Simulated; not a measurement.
Zincblende BBi, relaxed with r2SCAN, was run in a plane-wave code under altered settings. All numbers are computed, without spin polarisation but where a row says otherwise.

```xyz
2
Lattice="0.0000 2.7449 2.7449 2.7449 0.0000 2.7449 2.7449 2.7449 0.0000" Properties=species:S:1:pos:R:3 pbc="T T T"
B     0.0000    0.0000    0.0000
Bi    1.3724    1.3724    1.3724
```

The base run's other keys:
```yaml
kpoints:
  mp_grid: { grid: [4, 4, 4] }
hamiltonian:
  xc: hse06
scf:
  occupations: { method: fixed }
  n_extra_bands: 4
```

It takes 13 iterations with 869 plane waves at 420 eV and 8 k points, and leaves a mean stress of -1.90 GPa. The gap over this mesh is 0.995 eV. It ran on 4 threads of Arm Neoverse N1 (shared host).

Outcomes, with energy and stress as changes against the base:

| setting | outcome | ΔF (meV/atom) | Δ mean stress (GPa) | gap on the mesh (eV) | iterations | wall time |
| --- | --- | --- | --- | --- | --- | --- |
| PBE hybrid, exx coeff 0.5, omega 0.1 1/Å | converged | – | -3.3 | 2.283 | 17 | 9.6 s |
| hamiltonian.xc: hf | converged | – | +2.1 | 6.124 | 18 | 10 s |
| PBE hybrid, exx coeff 0.35, omega 0.5 1/Å | converged | – | +0.5 | 0.705 | 14 | 8.7 s |
| PBE hybrid, exx coeff 0.35, omega 0.3 1/Å | converged | – | -0.6 | 1.035 | 15 | 8.7 s |
| PBE hybrid, exx coeff -0.2, unscreened | refused | – | – | – | – | 0.04 s |
| basis.ecutwfc: 500 | converged | -1.3 | 0.0 | 0.996 | 13 | 10 s |

A dash marks a value that wasn't obtained or can't be compared. Stress is positive in compression. The base took 8.2 s.

- PBE hybrid, exx coeff 0.5, omega 0.1 1/Å. That is 50 % exact exchange, screened with ω = 0.1 1/Å, against HSE06's 25 % screened at 0.208 1/Å. The mean stress moves by -3.3 GPa and the gap on the mesh by +1.287 eV (to 2.283). Totals of different functionals aren't comparable. The program warns that on this mesh the truncation of the exchange isn't bounded, so part of the change can be an error of the mesh.
- hamiltonian.xc: hf. The mean stress moves by +2.1 GPa and the gap on the mesh by +5.129 eV (to 6.124). It's another functional on the same cell, so totals aren't comparable.
- PBE hybrid, exx coeff 0.35, omega 0.5 1/Å. That is 35 % exact exchange, screened with ω = 0.5 1/Å, against HSE06's 25 % screened at 0.208 1/Å. The mean stress moves by +0.5 GPa and the gap on the mesh by -0.291 eV (to 0.705). Totals of different functionals aren't comparable.
- PBE hybrid, exx coeff 0.35, omega 0.3 1/Å. That is 35 % exact exchange, screened with ω = 0.3 1/Å, against HSE06's 25 % screened at 0.208 1/Å. The mean stress moves by -0.6 GPa and the gap on the mesh by +0.039 eV (to 1.035). Totals of different functionals aren't comparable.
- PBE hybrid, exx coeff -0.2, unscreened. It is rejected at once. Error: invalid value for `hamiltonian.xc.exx.coeff`: must be finite and in (0, 1]; got -0.2

Spin-orbit coupling is left out; in compounds of Pb, Bi, Tl or Hg it can lower a gap by up to about 1 eV, split its edges or invert the bands.

The program warns that its thresholds are loose for a hybrid's stress.

The meshes of the hybrids are coarse, so their gaps aren't converged to the digits shown.
